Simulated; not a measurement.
Na₂S in space group P6_3/mmc (No. 194; S on 2c, Na on 2a, Na on 2d) under volume change, r²SCAN (plane waves, PAW), shape and atoms relaxed at each volume.

| V (Å³/atom) | E − E(relaxed) (meV/atom) | P (GPa) | gap on the k-mesh (eV) |
|---|---|---|---|
| 18.288 | 17.4 | 3.38 | 2.78 |
| 18.891 | 7.2 | 2.05 | 2.67 |
| 19.494 | 1.7 | 0.93 | 2.57 |
| 20.097 | 0.0 | 0.00 | 2.48 |
| 20.700 | 1.5 | -0.78 | 2.40 |
| 21.303 | 5.7 | -1.42 | 2.33 |
| 21.906 | 12.0 | -1.95 | 2.27 |

Q: What does a third-order Birch–Murnaghan fit give for V₀, B₀ and B′?

A: V₀ = 20.10 Å³/atom, B₀ = 28.2 GPa, B′ = 5.1.

Q: How does the gap respond to pressure near equilibrium?

A: dE_g/d ln V ≈ -2.8 eV, so dE_g/dP = −(dE_g/d ln V)/B₀ ≈ 99 meV/GPa (for the gap sampled on this mesh).

The workflow started from an entry of the Crystallography Open Database (COD), which files this formula under 2 space groups. This is the Ni₂In-type structure, which Na₂S takes under high pressure; at ambient conditions Na₂S has the antifluorite structure. The r²SCAN relaxation kept the symmetry of its start; its stability against distortions is not shown here. The volume moved by -34 % from the start of the relaxation. The filed cell is thus far too large for this structure, and the results above are for the relaxed one.

Potentials: the later of the program's two PAW sets.
